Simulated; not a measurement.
input.yaml

```yaml
crystal:
  lattice:
    - [3.8616854053, -0.0542485641, 0.0306197799]
    - [-1.9778233373, 3.3896727307, -0.0574199621]
    - [0.0518255819, -0.082299553, 6.8514212577]
  atoms:
    - { symbol: Sc, position: [-2.36387e-05, -0.0114565821, 0.0089873453] }
    - { symbol: Ag, position: [-0.0064351877, 0.0012683545, 0.496269518] }
    - { symbol: Se, position: [0.3336578916, 0.682309709, 0.2338839029] }
    - { symbol: Se, position: [0.6728024131, 0.3278814752, 0.7608592338] }
basis:
  ecutwfc: 420
kpoints:
  mp_grid: { grid: [12, 12, 6] }
hamiltonian:
  xc: pbesol
scf:
  occupations: { method: gaussian, width: 0.05 }
output:
  forces: true
  stress: true
  eigenvalues: true
```

Command:
```bash
dft run input.yaml --threads 1 --pin off --max-ram 1331MiB --backend cpu --events-out ev --progress --plain --runs-dir out
```

The calculation used DFT PBEsol, scalar-relativistic, plane waves, PAW.

From the run's log, abridged (iterations and final results):

```
SCF iter   1: F=—  HF=-20486.265655 eV  |F-HF|=—  |Δ(HF+E_count)|=         —  Δρ=4.30e-3  dr2=1.77e-2  ethr=1.77e-3  ⟨swp⟩=5.2  Hψ=52750  notcnv=0  defer=2
SCF iter   2: F=—  HF=-20486.261720 eV  |F-HF|=—  |Δ(HF+E_count)|=   3.93e-3  Δρ=1.72e-3  dr2=3.62e-3  ethr=2.86e-5  ⟨swp⟩=2.0  Hψ=27473  notcnv=0  defer=237
SCF iter   3: F=—  HF=-20486.261092 eV  |F-HF|=—  |Δ(HF+E_count)|=   6.28e-4  Δρ=7.41e-4  dr2=6.39e-4  ethr=5.85e-6  ⟨swp⟩=2.2  Hψ=20174  notcnv=0  defer=151
automatic band count: iteration 3 solves 37 bands in place of 38: the levels show a gap, and the empty bands left out lie too high to hold charge; the band table lists the bands solved (type scf.n_extra_bands for more)
SCF iter   4: F=—  HF=-20486.261022 eV  |F-HF|=—  |Δ(HF+E_count)|=   6.95e-5  Δρ=2.47e-4  dr2=8.10e-5  ethr=1.03e-6  ⟨swp⟩=2.0  Hψ=21584  notcnv=0  defer=151
SCF iter   5: F=—  HF=-20486.261045 eV  |F-HF|=—  |Δ(HF+E_count)|=   2.25e-5  Δρ=9.12e-5  dr2=6.35e-6  ethr=1.31e-7  ⟨swp⟩=2.0  Hψ=22155  notcnv=0  defer=151
SCF iter   6: F=—  HF=-20486.261049 eV  |F-HF|=—  |Δ(HF+E_count)|=   4.72e-6  Δρ=2.33e-5  dr2=7.04e-7  ethr=1.02e-8  ⟨swp⟩=2.0  Hψ=21611  notcnv=0  defer=151
SCF iter   7: F=—  HF=-20486.261050 eV  |F-HF|=—  |Δ(HF+E_count)|=   1.19e-7  Δρ=1.06e-5  dr2=1.13e-7  ethr=1.61e-10  ⟨swp⟩=5.7  Hψ=60015  notcnv=0
SCF iter   8: F=-20486.261050 eV  HF=-20486.261050 eV  |F-HF|=2.97e-9  |Δ(HF+E_count)|=   4.83e-8  Δρ=2.88e-6  dr2=9.37e-9  ethr=1.61e-10  ⟨swp⟩=4.7  Hψ=59459  notcnv=0
SCF 1 converged in 8 iterations: F = -20486.261050 eV  dr2 = 9.37e-9
SCF converged after 8 iterations
Free energy (F): -20486.261050 eV
Harris-Foulkes:  -20486.261050 eV  (|F-HF|=2.97e-9)
Internal energy: -20486.261050 eV  (E = F + TS)
E sigma→0 (E₀):  -20486.261050 eV
Fermi energy:    10.529396 eV
--- Per-component energies (eV) ---
  E_band       = -1209.995570
  E_kinetic    = 1025.121848
  E_local      = -8277.600493  (includes V_loc(G=0)·N_el)
  E_nonlocal   = -1018.450083
  E_hartree    = 3856.600909
  E_xc         = -493.227313
  E_vxc        = -558.504208  (∫ρ·V_xc dr)
  E_paw        = -8503.798416  (= ΣΔE_a)
  E_vpaw       = -93.763038  (= ΣTr[D̂ρ^β])
  E_aug_tail   = -0.000880  (compensation charges beyond the density's cutoff)
  E_ewald      = -7077.375289
  E_core_change = 2.468665  (= ΣΔE_core)
  E_smearing   =  0.000000  (= −TS)
--- Forces (eV/Å), atoms counted from 1 ---
  atom   1  Sc    -0.00915099     0.14320697    -0.65742983
  atom   2  Ag     0.02004373     0.00625866     0.14955686
  atom   3  Se     0.03306384    -0.13613283    -0.01045001
  atom   4  Se    -0.04395564    -0.01333670     0.51832219
--- Stress (GPa, compression-positive) ---
       -3.106318       0.742698      -0.041963
        0.742698      -3.524840      -0.140752
       -0.041963      -0.140751      -6.997168
  P = ⅓ Tr σ = -4.5428 GPa (-45.428 kbar)
--- Band table (eV; the first three rows and the last of 436) ---
  k-point 0: bands = ["-80.7265", "-44.2905", "-44.2518", "-44.2450", "-39.5766", "-37.1814", "-37.1791", "-37.1746", "-37.1654", "-37.1636", "-36.9261", "-36.9251", "-36.9177", "-36.9050", "-36.9037", "-18.2882", "-18.2507", "-18.2459", "-3.2001", "-2.2984", "4.7290", "6.0443", "6.1984", "6.5496", "6.7115", "6.7495", "8.5966", "8.7089", "8.9841", "9.5500", "9.7325", "11.5830", "11.7234", "11.8131", "12.2127", "13.6365", "13.7476"]
  k-point 1: bands = ["-80.7265", "-44.2905", "-44.2518", "-44.2450", "-39.5766", "-37.1814", "-37.1791", "-37.1746", "-37.1654", "-37.1636", "-36.9261", "-36.9251", "-36.9177", "-36.9050", "-36.9037", "-18.2882", "-18.2507", "-18.2459", "-3.1617", "-2.3547", "4.8994", "6.0652", "6.2161", "6.5482", "6.7135", "6.7513", "8.3818", "8.5085", "8.5820", "9.7630", "9.9005", "11.6678", "11.7689", "11.8932", "12.4237", "13.6073", "13.6947"]
  k-point 2: bands = ["-80.7265", "-44.2905", "-44.2518", "-44.2450", "-39.5766", "-37.1814", "-37.1791", "-37.1746", "-37.1654", "-37.1636", "-36.9261", "-36.9251", "-36.9177", "-36.9050", "-36.9037", "-18.2883", "-18.2507", "-18.2459", "-3.0649", "-2.4866", "5.3591", "6.1096", "6.2523", "6.4994", "6.7178", "6.7545", "7.6255", "8.1895", "8.3445", "10.0731", "10.2018", "11.6195", "11.7313", "11.7867", "13.3776", "13.5110", "13.6134"]
  k-point 435: bands = ["-80.7265", "-44.2903", "-44.2541", "-44.2457", "-39.5729", "-37.1810", "-37.1789", "-37.1745", "-37.1651", "-37.1633", "-36.9260", "-36.9248", "-36.9177", "-36.9045", "-36.9036", "-18.3172", "-18.2706", "-18.2615", "-2.3942", "-2.0380", "5.0775", "5.4621", "5.8953", "6.2025", "6.5333", "7.0174", "7.2990", "7.3890", "7.9650", "9.4791", "9.5935", "10.7095", "12.4998", "12.5317", "12.7302", "13.3506", "13.5232"]
```

The calculation finished and met its thresholds.

The PBEsol single point behind this (4 atoms in its input) took 61 s (wall time) on one thread (processor not recorded). The program was a development build.
